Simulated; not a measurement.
Here is the system:

Si:
```yaml
crystal:
  lattice:
    - [3.82521, 0.00000, 0.00000]
    - [-1.91261, 3.31273, 0.00000]
    - [0.00000, 0.00000, 6.32354]
  atoms:
    - { symbol: Si, position: [0.33333, 0.66667, 0.06298] }
    - { symbol: Si, position: [0.66667, 0.33333, 0.93702] }
    - { symbol: Si, position: [0.66667, 0.33333, 0.56298] }
    - { symbol: Si, position: [0.33333, 0.66667, 0.43702] }
```

This is the PBEsol-relaxed structure. Tensor components refer to the Cartesian frame of this cell.

### Question
All from the unnamed program at the PBEsol level (PAW), unless another level is named. Predict the Poisson's ratio.

### Answer
0.24.

### Question
Predict the elastic constants (relaxed ions, GPa).

### Answer
C11 = 186, C12 = 54.2, C13 = 38.9, C33 = 211, C44 = 47.1.

Space group P6_3/mmc. The first step of the workflow began from a Materials Project structure, measured or hypothetical; the Crystallography Open Database copy checked does not list it. It is not the phase usual at ambient conditions (space group No. 227). Symmetry was held in the PBEsol relaxation; whether a distortion lowers the energy is not shown.

Potentials: the earlier of the program's two PAW sets. The files were generated under PBE; for other functionals the program regenerates the frozen cores, and for LDA and PBEsol the local potential too.
